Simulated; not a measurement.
A distorted cell of BeSe (zinc blende):

```
CELL_PARAMETERS angstrom
      0.00000     2.51554     2.71679
      2.51554     0.00000     2.71679
      2.51554     2.51554     0.00000
ATOMIC_POSITIONS crystal
  Se 0.75000 0.75000 0.75000
  Be 0.00000 0.00000 0.00000
```

All values below come from r2SCAN (plane waves to 500 eV, PAW, scalar-relativistic). k mesh 11×11×11 (Γ-centred), Fermi-Dirac smearing 0.05 eV. The energy includes the smearing's −TS. Compression counts positive. BeSe was relaxed with its symmetry unable to fall.

### Question
Give the stress tensor in GPa and the pressure.

### Answer
```
    2.4      0.0      0.0
    0.0      2.4      0.0
    0.0      0.0     -4.8
```
The pressure, a third of the trace, is 0.0 GPa.

### Question
It is the relaxed cell deformed to V/V₀ = 1.000, (c/a)/(c/a)₀ = 1.080, c along z, fractional positions held. What is its energy relative to the relaxed cell?

### Answer
19.1 meV/atom.

(Under strain, the slope of the energy per volume gives the stress and its curvature an elastic modulus.)
